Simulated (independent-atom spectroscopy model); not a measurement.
Ion backscattering of Ga₃GePt₈

Material: Ga₃GePt₈, density 16.588 g/cm³ (from a DFT-relaxed cell). Simulated ion backscattering from a thin film (Rutherford cross sections with L'Ecuyer screening, mean atomic weights, no energy loss or resonances); ideal resolution, and atoms about as light as the ion give no peak.

Input settings:

```yaml
task: "rbs"
elements: ["Ga", "Ge", "Pt"]
counts: [3, 1, 8]
density: 16.588   # g/cm^3
ion: "H"
ion_energy: 0.2   # MeV
scattering_angle: 170   # deg
```

Conditions: 0.2 MeV ¹H ions, scattering angle 170°.

| energy (keV) | assignment | relative intensity | kinematic factor | cross section (b/sr) |
| --- | --- | --- | --- | --- |
| 188.9 | Ga | 6.3 | 0.9443 | 30.8 |
| 189.3 | Ge | 2.2 | 0.9464 | 32.8 |
| 195.9 | Pt | 100.0 | 0.9797 | 184 |

Q: How do the shares of the listed intensity compare with the atomic fractions?

A: Pt: 92.1 % of the intensity, 66.7 % of the atoms; Ga: 5.8 % of the intensity, 25.0 % of the atoms; Ge: 2.1 % of the intensity, 8.3 % of the atoms. The Rutherford cross section grows roughly as Z².
